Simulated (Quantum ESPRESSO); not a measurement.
Ca$_{3}$PN: field gradients at the nuclei

```
Ca3NP
1.0
    4.71166     0.00000     0.00000
    0.00000     4.71166     0.00000
    0.00000     0.00000     4.71166
Ca P N
3 1 1
Cartesian
  2.35583   0.00000   2.35583
  0.00000   2.35583   2.35583
  2.35583   2.35583   0.00000
  0.00000   0.00000   0.00000
  2.35583   2.35583   2.35583
```
The geometry is a computed Materials Project entry, not a measured one. It is Ca3PN in Pm-3m; whether this form has been observed was not checked. Stability against distortions was not tested.

Computed: field gradients by the PAW reconstruction of the field gradient on a scalar-relativistic PBE ground state (a modified build of Quantum ESPRESSO, JTH datasets), 25 Ha, k-mesh 5×5×5 through Γ.

| site | site symmetry | Vzz (a.u.) | η_Q | ∣C_Q∣ (MHz) |
|---|---|---|---|---|
| Ca (atoms 1, 2, 3) | 4/mmm | -1.142 | 0.00 | 10.9 (⁴³Ca) |
| P (atom 4) | m-3m | 0 | – | – |
| N (atom 5) | m-3m | 0 | – | 0 (¹⁴N) |

Quadrupole moments taken as inputs (sizes, barn, from the tables of PySCF and pymatgen): ⁴³Ca 0.0408, ¹⁴N 0.0204.

Principal values are ordered |Vxx| ≤ |Vyy| ≤ |Vzz|, η = (Vxx − Vyy)/Vzz, and C_Q = eQVzz/h is given by its size. Cores are frozen. Ca had no test against all-electron runs.
